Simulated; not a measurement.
Given:

ZrAl3:
```cif
data_Al3Zr
_chemical_formula_sum 'Zr1 Al3'
_space_group_name_H-M_alt 'Pm-3m'
_space_group_IT_number 221
_space_group_name_Hall '-P 4 2 3'
_cell_length_a 4.10420
_cell_length_b 4.10420
_cell_length_c 4.10420
_cell_angle_alpha 90.000
_cell_angle_beta 90.000
_cell_angle_gamma 90.000
loop_
_atom_site_label
_atom_site_type_symbol
_atom_site_symmetry_multiplicity
_atom_site_Wyckoff_symbol
_atom_site_fract_x
_atom_site_fract_y
_atom_site_fract_z
_atom_site_occupancy
Zr1 Zr 1 a 0.00000 0.00000 0.00000 1
Al1 Al 3 c 0.00000 0.50000 0.50000 1
```

This is the PBE-relaxed structure.

Problem. All from the unnamed program at the PBE level (PAW), unless another level is named. Estimate the highest zone-centre frequency.

Solution. 319 cm⁻¹.

Problem. Next, the Poisson's ratio?

Solution. 0.23.

Problem. Next, the elastic constants (relaxed ions, GPa)?

Solution. C11 = 180, C12 = 64.6, C44 = 72.9.

The first step of the workflow began from a Materials Project structure, measured or hypothetical; the Crystallography Open Database copy checked does not list it. COD files the formula under space group No. 139, so this cell is another polymorph or a model. With Zr and Al taken as one species the cell has the higher symmetry Fm-3m, so it may be an ordered model of a mixed-site phase. Its standing as an ambient phase is unchecked. Symmetry was held in the PBE relaxation; phonons on a q-mesh show no instability. No spin polarisation was allowed. As this level gives no gap, shear constants depend on the k-mesh and smearing (Fermi–Dirac, 0.1 eV here). As this level gives no gap, phonon frequencies hold no LO–TO term and depend on the k-mesh and smearing (Fermi–Dirac, 0.1 eV here).

Potentials: the later of the program's two PAW sets.
